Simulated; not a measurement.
Input file for the program:

Input:
```yaml
crystal:
  lattice:
    - [2.7086536439, 0.0, 0.0]
    - [-1.3543268219, 2.3457628657, 0.0]
    - [0.0, 0.0, 8.7005272087]
  atoms:
    - { symbol: Ru, position: [0.0, 0.0, 0.0] }
    - { symbol: Ru, position: [0.6666666667, 0.3333333333, 0.25] }
    - { symbol: Ru, position: [0.0, 0.0, 0.5] }
    - { symbol: Ru, position: [0.3333333333, 0.6666666667, 0.75] }
kpoints:
  mp_grid: { grid: [17, 17, 5] }
  band_path:
    path:
      - [[0.0, 0.0, 0.0], [0.5, 0.0, 0.0], [0.3333333333, 0.3333333333, 0.0], [0.0, 0.0, 0.0], [0.0, 0.0, 0.5], [0.5, 0.0, 0.5], [0.3333333333, 0.3333333333, 0.5], [0.0, 0.0, 0.5]]  # Γ-M-K-Γ-A-L-H-A
      - [[0.5, 0.0, 0.5], [0.5, 0.0, 0.0]]  # L-M
      - [[0.3333333333, 0.3333333333, 0.5], [0.3333333333, 0.3333333333, 0.0]]  # H-K
    npoints: 12
basis: { xc_grid: 2 }
hamiltonian:
  xc: pbe
  pseudopotentials: { paw: { folder: ./paw }, kind: paw }
scf:
  n_extra_bands: 8
  convergence: { dr2_threshold: 0.0000000001 }
  occupations: { method: gaussian, width: 0.1 }
checkpoint: { write: metal.run }
output:
  forces: true
  stress: true
  eigenvalues: true
  cutoff_correction: 700 eV
  dos:
    e_range: [-15.0, 12.0]
    de: 0.05
    nscf_kmesh: { grid: [26, 26, 7] }
    projected: { site_lists: { cell: [Ru] } }
```

Output (shortened):

```
Pseudopotential: Ru, paw, valence charge 16
Functional definition: PBE
Crystal: 4 atoms, lattice volume = 55.282 Å³
Basis set: ecut = 420 eV, 1091 PW (Γ), exchange–correlation on 40×40×120 points (8 copies of the dense FFT grid, shifted against one another)
Bands: 40, of which v1, the nominal top of the filled ones, is band 32 counted from 1 (31 counted from 0)
Symmetry: 24 space group operations
Space group: P63/mmc (ITA 194), of the structure as read, at distance tolerance 3.8e-5 Å
k-points: 99 of 1445
SCF iter   1: F=—  HF=-23517.104799 eV  |F-HF|=—  |Δ(HF+E_count)|=         —  Δρ=1.20e-1  dr2=7.83e0  ethr=3.10e-3  ⟨swp⟩=5.6  Hψ=13747  notcnv=0
preconditioner: auto → Kerker (q_TF=auto, 2.796 Å⁻¹)
SCF iter   2: F=—  HF=-23515.170870 eV  |F-HF|=—  |Δ(HF+E_count)|=    1.93e0  Δρ=5.99e-2  dr2=1.89e0  ethr=3.10e-3  ⟨swp⟩=2.4  Hψ=7389  notcnv=0  defer=149
SCF iter   3: F=—  HF=-23514.605409 eV  |F-HF|=—  |Δ(HF+E_count)|=   5.65e-1  Δρ=9.01e-3  dr2=2.02e-2  ethr=2.95e-3  ⟨swp⟩=2.0  Hψ=5982  notcnv=0  defer=149
SCF iter   4: F=—  HF=-23514.609061 eV  |F-HF|=—  |Δ(HF+E_count)|=   3.65e-3  Δρ=1.18e-3  dr2=5.77e-4  ethr=3.16e-5  ⟨swp⟩=2.3  Hψ=6838  notcnv=0  defer=145
SCF iter   5: F=—  HF=-23514.609080 eV  |F-HF|=—  |Δ(HF+E_count)|=   1.95e-5  Δρ=2.92e-4  dr2=3.12e-5  ethr=9.01e-7  ⟨swp⟩=2.8  Hψ=6835  notcnv=0  defer=145
SCF iter   6: F=—  HF=-23514.609130 eV  |F-HF|=—  |Δ(HF+E_count)|=   4.92e-5  Δρ=6.14e-5  dr2=1.57e-6  ethr=4.88e-8  ⟨swp⟩=2.5  Hψ=6901  notcnv=0  defer=145
SCF iter   7: F=—  HF=-23514.609128 eV  |F-HF|=—  |Δ(HF+E_count)|=   1.25e-6  Δρ=1.16e-5  dr2=5.67e-8  ethr=2.45e-9  ⟨swp⟩=2.3  Hψ=5366  notcnv=0  defer=145
SCF iter   8: F=—  HF=-23514.609128 eV  |F-HF|=—  |Δ(HF+E_count)|=   2.68e-9  Δρ=2.82e-6  dr2=3.22e-9  ethr=8.86e-11  ⟨swp⟩=1.7  Hψ=4693  notcnv=0  defer=145
SCF iter  10: F=-23514.609128 eV  HF=-23514.609128 eV  |F-HF|=3.64e-12  |Δ(HF+E_count)|=  7.28e-12  Δρ=9.51e-8  dr2=3.36e-12  ethr=1.00e-12  ⟨swp⟩=8.3  Hψ=13800  notcnv=0
SCF 1 converged in 10 iterations: F = -23514.609128 eV  dr2 = 3.36e-12
NSCF: frozen V_eff on 111 k-points
NSCF: frozen V_eff on 280 k-points
SCF converged after 10 iterations
Free energy (F): -23514.609128 eV
Harris-Foulkes:  -23514.609128 eV  (|F-HF|=3.64e-12)
Internal energy: -23514.580798 eV  (E = F + TS)
E sigma→0 (E₀):  -23514.594963 eV
Entropy (-TS):   -0.028330 eV (-7.083 meV/atom)
Estimated correction to a cutoff of 700 eV: -0.011869 eV
Fermi energy:    22.770635 eV
--- Per-component energies (eV) ---
  E_band       = -252.854820
  E_kinetic    = 1838.601588
  E_local      = -5152.137350  (includes V_loc(G=0)·N_el)
  E_nonlocal   = 1650.394840
  E_hartree    = 1706.690232
  E_xc         = -679.455946
  E_vxc        = -859.197727  (∫ρ·V_xc dr)
  E_paw        = -14005.882584  (= ΣΔE_a)
  E_vpaw       = -1143.899237  (= ΣTr[D̂ρ^β])
  E_aug_tail   = 0.002501  (compensation charges beyond the density's cutoff)
  E_ewald      = -8872.794079
  E_smearing   = -0.028330  (= −TS)
  E_closure    = 0.000000  (closes the sum)
  Σ components = -23514.609128   (vs F -23514.609128, Δ=0.00e0)
  [band-id]    e_kinetic+e_local+e_nonlocal+2·e_hartree+e_vxc+e_vpaw+e_augmentation_tail = -252.854921   (vs E_band -252.854820, Δ=-1.00e-4)
--- Forces (eV/Å), atoms counted from 1 ---
  atom   1  Ru     0.00000000     0.00000000     0.00000000
  atom   2  Ru     0.00000000     0.00000000     0.00000000
  atom   3  Ru     0.00000000     0.00000000     0.00000000
  atom   4  Ru     0.00000000     0.00000000     0.00000000
  max |Σ_I F_I| component: 4.63e-18 eV/Å
--- Stress (GPa, compression-positive) ---
        0.000162       0.000000       0.000000
        0.000000       0.000162       0.000000
        0.000000       0.000000      -0.000338
  P = ⅓ Tr σ =  0.0000 GPa ( 0.000 kbar)
--- Band table (eV; the first three rows and the last of 99) ---
  k-point 0: bands = ["-50.2672", "-50.1931", "-50.1595", "-50.0840", "-20.7009", "-20.2137", "-20.1617", "-19.8217", "-19.8217", "-19.7575", "-19.7575", "-19.7361", "-19.7361", "-19.6711", "-19.6711", "-19.6515", "14.9351", "16.7794", "16.8100", "16.8151", …
  k-point 1: bands = ["-50.2629", "-50.2087", "-50.1437", "-50.0884", "-20.6763", "-20.3504", "-20.0227", "-19.8181", "-19.8181", "-19.7721", "-19.7721", "-19.7214", "-19.7214", "-19.6782", "-19.6747", "-19.6747", "15.0431", "16.3706", "16.8105", "17.0036", …
  k-point 2: bands = ["-50.2506", "-50.2316", "-50.1205", "-50.1011", "-20.6048", "-20.4926", "-19.8748", "-19.8077", "-19.8077", "-19.7917", "-19.7917", "-19.7556", "-19.7016", "-19.7016", "-19.6853", "-19.6853", "15.3549", "15.8286", "16.8925", "16.9858", …
  k-point 98: bands = ["-50.0763", "-50.0759", "-50.0414", "-50.0411", "-20.4573", "-20.4562", "-20.4242", "-20.3773", "-20.2803", "-20.2639", "-20.1958", "-20.1669", "-19.9806", "-19.9219", "-19.8906", "-19.8866", "17.7107", "17.7370", "18.3649", "18.4331", …
```

Cost: about 60 core-seconds (a rough figure) on shared cores.

Space group P6_3/mmc (dhcp (α-La type)). The start of the workflow was typed in or built on a structure type. Its sites differ from those of the usual phase in this space group: another stacking or structure type. Symmetry was held in the PBE relaxation; whether a distortion lowers the energy is not shown. The run is not spin-polarised. Spin–orbit coupling is left out wherever it is not named.

Potentials: the earlier of the program's two PAW sets.

The program is a plane-wave DFT code.
